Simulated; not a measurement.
**Question.** Each is relaxed and computed with PBE in a plane-wave PAW code. Which is the only metal?
A. GeS, P4/nmm (Ge on 2c, S on 2a)
B. GeS2, R-3m (Ge on 3a, S on 6c)
C. Ge2Pd, Cmcm (Ge on 4c, Ge on 4c, Pd on 4c)
D. SiGe, Pmma (Si on 2e, Si on 2f, Ge on 2e, Ge on 2f)

**Answer.** C, Ge2Pd, Cmcm (Ge on 4c, Ge on 4c, Pd on 4c). Ge2Pd: metal; GeS: gap 0.53 eV (indirect); GeS2: gap 0.67 eV (indirect); SiGe: gap 0.37 eV (indirect). Constructed cells (a structure type filled with these elements, in neither database checked): Ge2Pd, Cmcm (Ge on 4c, Ge on 4c, Pd on 4c); GeS, P4/nmm (Ge on 2c, S on 2a); GeS2, R-3m (Ge on 3a, S on 6c). Typed or built starts, not in the databases checked: SiGe, Pmma (Si on 2e, Si on 2f, Ge on 2e, Ge on 2f). Weakly bound layers, chains or molecules computed without a dispersion correction, so cells and soft constants are ill determined: GeS, P4/nmm (Ge on 2c, S on 2a); GeS2, R-3m (Ge on 3a, S on 6c). All cells were relaxed under the symmetry of their starts (and spin orders); stability against distortions was not tested throughout. Rows with no word on spin ran without spin polarisation. Spin–orbit coupling is left out wherever it is not named.

Potentials: the later of the program's two PAW sets.
